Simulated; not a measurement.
A starting guess for MgInGaO4:

```
CELL_PARAMETERS angstrom
      1.66761     0.96279     8.79606
     -1.66761     0.96279     8.79606
      0.00000    -1.92559     8.79606
ATOMIC_POSITIONS crystal
  In 0.00000 0.00000 0.00000
  Ga 0.21710 0.21710 0.21710
  Mg 0.78290 0.78290 0.78290
  O  0.12820 0.12820 0.12820
  O  0.87180 0.87180 0.87180
  O  0.29280 0.29280 0.29280
  O  0.70720 0.70720 0.70720
```

**Question.** What pressure and largest force component does r²SCAN (plane waves, PAW) find here?

**Answer.** -5.7 GPa and 1.95 eV/Å.

**Question.** Cell and atoms are relaxed under the start's symmetry. What changes?

**Answer.** The volume shrinks by 4.1 % and the energy changes by -89 meV/atom; space group R3m. Structure at the end of this first relaxation, on a coarse k-mesh:
```
CELL_PARAMETERS angstrom
      1.66865     0.96340     8.42878
     -1.66865     0.96340     8.42878
      0.00000    -1.92679     8.42878
ATOMIC_POSITIONS crystal
  In 0.99798 0.99798 0.99798
  Ga 0.21233 0.21233 0.21233
  Mg 0.78440 0.78440 0.78440
  O  0.13515 0.13515 0.13515
  O  0.87616 0.87616 0.87616
  O  0.28840 0.28840 0.28840
  O  0.70558 0.70558 0.70558
```

The cell is a constructed one: a structure type filled with these elements; neither database checked (COD, Materials Project) lists it. Its standing as an ambient phase is unchecked. The r²SCAN relaxation kept the symmetry of its start; its stability against distortions is not shown here.

Potentials: the earlier of the program's two PAW sets. The files were generated under PBE; for other functionals the program regenerates the frozen cores, and for LDA and PBEsol the local potential too.
